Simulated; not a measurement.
## How far is this Nb2Si2O from the hull?

Method: DFT PBE, scalar-relativistic, plane waves, PAW. Settings: cutoff 420 eV, Γ-centred meshes spaced at most about 0.3 Å⁻¹, and about 0.25 Å⁻¹ or finer for metals (2π included), Gaussian smearing. No spin polarisation.

Formation energies are uncorrected and refer to the elements' standard structures at the same level (O₂ as a molecule).

These are static total energies at zero pressure. A magnetic state wasn't ruled out in cells without spin, among them Nb2Si2O P-3m1.

The competitors are the elements and 16 reference phases of this chemical system (from databases or known types, among them Nb12O29, Nb2O3, Nb2O5, Nb2O7, Nb3O, Nb3Si, Nb3Si2, Nb4O5), relaxed at the same level; some compounds that the Crystallography Open Database lists (SiO3) aren't among them, so the margin is a lower bound.

The candidate was reached from: TbAl2Ge2 type (P-3m1).

Space group P-3m1 (No. 164). a = 3.517 Å, b = 3.517 Å, c = 6.703 Å, α = 90.00°, β = 90.00°, γ = 120.00°
```csv
atom,site,symmetry,x,y,z
Nb,2d,3m.,0.3333,0.6667,0.1539
Si,2d,3m.,0.3333,0.6667,0.5859
O,1a,-3m.,0.0000,0.0000,0.0000
```

**Question.** Into what would it decompose?

**Answer.** Its formation energy is -0.535 eV/atom. The lowest competing mixture at this composition is this:

```csv
phase,space group,source,share of atoms,ΔE_f (eV/atom)
NbSi2,P6_422 (No. 181),COD,0.1286,-0.558
Nb5Si3,I4/mcm (No. 140),COD,0.5714,-0.688
SiO2,I-42d (No. 122),COD,0.3000,-2.786
```

The mixture lies at -1.301 eV/atom, and the candidate lies at least 0.77 eV/atom above it. The candidate matches no cell in the subsets of the Crystallography Open Database and the Materials Project at hand. The margin is far too high for a likely synthesis. Shaken at random and relaxed again it fell by 7 meV/atom, so it probably isn't a firm minimum. It holds Si–Si nets (shortest 2.33 Å).
